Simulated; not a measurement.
# KCaZn4 and its competing phases

Method: DFT PBE, scalar-relativistic, plane waves, PAW. All cells share a 420 eV cutoff and Γ-centred k meshes spaced about 0.3 Å⁻¹ or finer (0.25 for metals, 2π included). No spin polarisation.

Formation energies are uncorrected and refer to the elements' standard structures at the same level.

These are static total energies at zero pressure.

The competitors are the elements and 10 reference phases of this chemical system (from databases or known types, among them Ca3Zn, Ca4Zn51, Ca5Zn3, CaZn, CaZn11, CaZn2, CaZn3, CaZn5), relaxed at the same level; other known phases may be missing.

The candidate was reached from: random cell.

```cif
data_structure
_symmetry_space_group_name_H-M 'P6/mmm'
_symmetry_Int_Tables_number 191
_cell_length_a 4.6148
_cell_length_b 4.6148
_cell_length_c 8.4161
_cell_angle_alpha 90.000
_cell_angle_beta 90.000
_cell_angle_gamma 120.000
_cell_volume 155.22
loop_
_atom_site_label
_atom_site_type_symbol
_atom_site_symmetry_multiplicity
_atom_site_Wyckoff_symbol
_atom_site_fract_x
_atom_site_fract_y
_atom_site_fract_z
_atom_site_occupancy
K1 K 1 a 0.00000 0.00000 0.00000 1
Ca1 Ca 1 b 0.00000 0.00000 0.50000 1
Zn1 Zn 4 h 0.66667 0.33333 0.68943 1
```

Problem. Is it stable, and against what?

Solution. Not stable. Its formation energy is -0.102 eV/atom. The lowest competing mixture at this composition is this:

```json
{"phase": "K", "space group": "-", "source": "element", "share of atoms": "0.1667", "ΔE_f (eV/atom)": "-0.0013"}
{"phase": "CaZn2", "space group": "Imma (No. 74)", "source": "Materials Project", "share of atoms": "0.1667", "ΔE_f (eV/atom)": "-0.304"}
{"phase": "CaZn5", "space group": "P6/mmm (No. 191)", "source": "Materials Project", "share of atoms": "0.6667", "ΔE_f (eV/atom)": "-0.235"}
```

The lowest database cell of K (-0.0013) lies slightly below the reference, hence the non-zero entry.

The mixture lies at -0.208 eV/atom, and the candidate lies 106 meV/atom above it (105 meV/atom from unrounded values). It is metastable at best. Phonons aren't part of this comparison.
